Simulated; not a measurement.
# LiVSiO5: Quadrupolar parameters

The cell is a computed structure from the Materials Project (it need not be an observed phase), taken as it stands.

Space group P2_1/m (No. 11); a = 4.6049, b = 6.1668, c = 6.3456 Å, β = 93.99°.

```
site  Wyckoff  site symmetry       x       y       z
  Li       2d             -1  0.5000  0.0000  0.5000
   V       2e              m  0.1033  0.7500  0.7511
  Si       2e              m  0.0185  0.2500  0.7463
  O7       2e              m  0.8592  0.2500  0.9673
  O8       2e              m  0.7544  0.7500  0.6966
  O9       4f              1  0.2258  0.4643  0.7343
 O11       2e              m  0.7727  0.2500  0.5507
```

One atom of each set is listed.

The numbers come from a DFT calculation (r2SCAN, plane waves and PAW, scalar-relativistic, 500 eV cutoff, Γ-centred 5×4×4 k-points, Fermi–Dirac smearing 0.02 eV).

V_zz is the principal component of the electric field gradient with the largest magnitude, η = (V_xx − V_yy)/V_zz and C_Q = eQV_zz/h.

6Li: I = 1, Q = -0.8080 mb; ⁵¹V: I = 7/2, Q = -52.00 mb; ¹⁷O: I = 5/2, Q = -25.58 mb. Quadrupole moments are those of Pyykkö's year-2017 table.

```json
{"site": "Li", "atoms": "2", "first shell": "6 O at 2.00–2.26 Å", "V_zz (10²¹ V/m²)": "0.22", "η": "0.41", "C_Q (MHz)": "-0.004"}
{"site": "V", "atoms": "2", "first shell": "5 O at 1.62–2.04 Å", "V_zz (10²¹ V/m²)": "4.79", "η": "0.31", "C_Q (MHz)": "-6.03"}
{"site": "Si", "atoms": "2", "first shell": "4 O at 1.62–1.64 Å", "V_zz (10²¹ V/m²)": "-1.14", "η": "0.99", "C_Q (MHz)": "–"}
{"site": "O7", "atoms": "2", "first shell": "1 Si at 1.63 Å, 1 V at 1.78 Å, angle 148°", "V_zz (10²¹ V/m²)": "6.31", "η": "0.23", "C_Q (MHz)": "-3.90"}
{"site": "O8", "atoms": "2", "first shell": "1 V at 1.62 Å; also 2 Li at 2.26 Å", "V_zz (10²¹ V/m²)": "-0.50", "η": "0.75", "C_Q (MHz)": "0.308"}
{"site": "O9", "atoms": "4", "first shell": "1 Si at 1.64 Å, 1 V at 1.86 Å, 1 Li at 2.03 Å", "V_zz (10²¹ V/m²)": "6.61", "η": "0.60", "C_Q (MHz)": "-4.09"}
{"site": "O11", "atoms": "2", "first shell": "1 Si at 1.62 Å, 2 Li at 2.00 Å, 1 V at 2.04 Å", "V_zz (10²¹ V/m²)": "6.37", "η": "0.74", "C_Q (MHz)": "-3.94"}
```


Si has no stable isotope with a ground-state quadrupole moment in the table, so no C_Q is given.

The largest force is 0.9 eV/Å, so the atoms aren't at the calculated equilibrium and relaxing them would move these values. With these PAW files V_zz is typically within 2 to 3 % of all-electron values, but misses above 10 % occur on Li. Where η is near 1 the sign of V_zz means little.

The run took 72 s of wall time (72 s of CPU time) and 0.95 GiB at its peak, on 1 thread of Arm Neoverse V2 (aarch64; 8 cores open to the job, memory cap 2.5 GiB, no GPU), a shared host with a load of 0.5 a core.
